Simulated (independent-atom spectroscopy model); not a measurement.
Calculated for a thin film: kinematic factor at the mean atomic weight, Rutherford cross section in the laboratory frame with L'Ecuyer screening, area = atoms × cross section. Energy loss, isotope splitting and nuclear resonances are left out, resolution is ideal, and atoms about as light as the ion give no peak. Conditions: 1.5 MeV ⁴He ions, scattering angle 120°.

Q: Every element of the compound shows at least one peak. Which elements are present, and in what ratio?

```
energy (keV)  relative intensity
         958                14.5
        1067               100.0
        1262                83.7
```

In this model the signal per atom, relative to the largest, is 0.173 for the peak at 958, 0.299 for the peak at 1067, 1.00 for the peak at 1262.

A: AlGaCl₄. Assignments: 958 Al, 1067 Cl, 1262 Ga. Intensity over signal per atom gives Al 14.5/0.173 ≈ 84, Cl 100.0/0.299 ≈ 330, Ga 83.7/1.00 ≈ 84, in the ratio 1 : 4 : 1.
